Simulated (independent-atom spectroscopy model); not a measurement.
Core-loss edges of Rb₂H₆Pt

Material: Rb₂H₆Pt, density 3.994 g/cm³ (from a DFT-relaxed cell). Simulated for a thin specimen: atoms × partial cross section (first Born approximation, Dirac-Hartree-Slater continuum), single scattering, no white lines or giant resonances. Listed are K, p, d and f edges from 35 to 3200 eV; where a pair is split by more than 0.35 of the window only the lower edge is given, and overlap of windows is ignored.

Conditions: 80 keV beam, collection semi-angle 50 mrad, window 100 eV.

```
edge (eV)  assignment  relative intensity  cross section (b)
       52     Pt O2,3                77.3             198000
       71     Pt N6,7                25.6              65500
      112     Rb M4,5               100.0             128000
      239     Rb M2,3                11.1              14100
      315     Pt N4,5                 2.5               6370
      519       Pt N3                0.66               1690
     1804       Rb L3                0.34                432
     2122       Pt M5                0.14                350
     2645       Pt M3               0.033               84.3
```

No peak is listed for H: its lines are not excited, lie outside the range or fall under the cut.
